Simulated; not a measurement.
SiO$_{2}$, seifertite (α-PbO$_{2}$ type, space group Pbcn)

```xyz
12
Lattice="4.0815 0.0000 0.0000 0.0000 5.0407 0.0000 0.0000 0.0000 4.4959" Properties=species:S:1:pos:R:3 pbc="T T T"
Si     0.0000     3.2870     1.1240
Si     2.0407     4.2741     3.3719
Si     2.0407     0.7667     1.1240
Si     0.0000     1.7537     3.3719
O      3.1363     1.9298     0.3604
O      2.9859     0.5905     2.6084
O      2.9859     4.4502     0.3604
O      3.1363     3.1109     2.6084
O      0.9452     3.1109     4.1355
O      1.0956     4.4502     1.8876
O      1.0956     0.5905     4.1355
O      0.9452     1.9298     1.8876
```

This relaxed cell (volume V₀) is scaled evenly in all directions, its shape held. The atoms relax within the cell's symmetry.

The numbers are results of PBEsol (plane waves to 420 eV, PAW, scalar-relativistic), not measurements. k mesh 7×5×6 (Γ-centred), Fermi-Dirac smearing 0.05 eV. The energy includes the smearing's −TS. Compression counts positive. With the shape held, the modulus is that of even scaling; a crystal free to change shape is softer. Seifertite is a high-pressure phase of silica with silicon in sixfold coordination, not the stable form at ambient pressure. SiO2 was relaxed with its symmetry unable to fall. The relaxation of SiO2 began in Pca2_1 and ended in this group. ΔE is measured from the relaxed starting cell.

| V (Å³/atom) | ΔE (meV/atom) |
|---|---|
| 6.475 | 257.3 |
| 6.783 | 133.8 |
| 7.091 | withheld |
| 7.400 | 12.8 |
| 7.708 | 0.0 |
| 8.016 | 11.1 |
| 8.325 | 41.6 |
| 8.633 | 87.5 |
| 8.941 | 145.3 |

Problem. Fit a third-order Birch-Murnaghan form (E₀, V₀, B₀, B₀′ free) to the given rows and predict ΔE at V = 7.091.

Solution. Least squares on the 8 given rows: ΔE = E₀ + (9V₀B₀/16)·y²·[2 + (B₀′ − 4)y], y = (V₀/V)^(2/3) − 1, with V₀ = 7.708 Å³/atom, B₀ = 307.1 GPa (160.2 GPa = 1 eV/Å³; the term in eV is multiplied by 1000), B₀′ = 4.31, E₀ = 0.18 meV/atom; root-mean-square residual 0.18 meV/atom. At 7.091 the fit gives 55.0 meV/atom; the calculation gives 55.2 meV/atom, so the interpolation is off by -0.2 (-0.4 %). For the pressure the fit gives 30.7 GPa against the computed 30.8 GPa.

(Under strain, the slope of the energy per volume gives the stress and its curvature an elastic modulus.)
